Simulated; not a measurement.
CsGeI₃ in space group R3m (No. 160; Cs on 3a, Ge on 3a, I on 9b) under volume change, plane-wave PAW PBE, shape and atoms relaxed at each volume.

```json
[
 {"V (Å³/atom)": "41.273", "E − E(relaxed) (meV/atom)": "11.8", "P (GPa)": "1.06"},
 {"V (Å³/atom)": "42.633", "E − E(relaxed) (meV/atom)": "4.7", "P (GPa)": "0.61"},
 {"V (Å³/atom)": "43.994", "E − E(relaxed) (meV/atom)": "1.1", "P (GPa)": "0.27"},
 {"V (Å³/atom)": "45.355", "E − E(relaxed) (meV/atom)": "0.0", "P (GPa)": "0.00"},
 {"V (Å³/atom)": "46.715", "E − E(relaxed) (meV/atom)": "0.9", "P (GPa)": "-0.21"},
 {"V (Å³/atom)": "48.076", "E − E(relaxed) (meV/atom)": "3.2", "P (GPa)": "-0.26"},
 {"V (Å³/atom)": "49.437", "E − E(relaxed) (meV/atom)": "6.0", "P (GPa)": "-0.36"}
]
```

Problem. What does a third-order Birch–Murnaghan fit give for V₀, B₀ and B′?

Solution. V₀ = 45.37 Å³/atom, B₀ = 7.0 GPa, B′ = 11.0.

The workflow started from a Materials Project entry (that database holds measured and hypothetical structures alike); the Crystallography Open Database files this formula in space group No. 160, but the cells were not matched. Its standing as an ambient phase is unchecked. The PBE relaxation kept the symmetry of its start; whether a distortion lowers the energy is not shown. Spin–orbit coupling is left out wherever it is not named.

Potentials: the later of the program's two PAW sets.
